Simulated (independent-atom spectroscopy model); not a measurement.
**Angle-resolved photoemission from 0.65 nm ZrO₂ on Si**

Model calculation of the angle-resolved photoelectron peak ratio of a uniform film on a substrate, with effective attenuation lengths from TPP-2M inelastic mean free paths (nominal band gaps) corrected for elastic scattering by the single-scattering albedo, Dirac-Hartree-Slater cross sections, magic-angle geometry in the dipole approximation. Angles are from the surface normal. Film ZrO₂ (5.02 g/cm³) on Si (2.33 g/cm³), photon energy 5414.7 eV, peaks Zr 2p3/2 (film) and Si 1s (substrate).

Attenuation lengths: 4.68 nm for the film peak in the film, 5.17 nm for the substrate peak in the film and 6.42 nm in the substrate.

The ratio is R = R∞·[1 − exp(−d/(L_f cos θ))]/exp(−d/(L_s cos θ)), with L_f and L_s the first two lengths and R∞ = 0.9475 the ratio of the bulk signals, which holds the third.

```tsv
emission angle (°)	film/substrate ratio
0	0.139
10	0.142
20	0.149
30	0.162
40	0.185
45	0.202
50	0.224
55	0.254
```
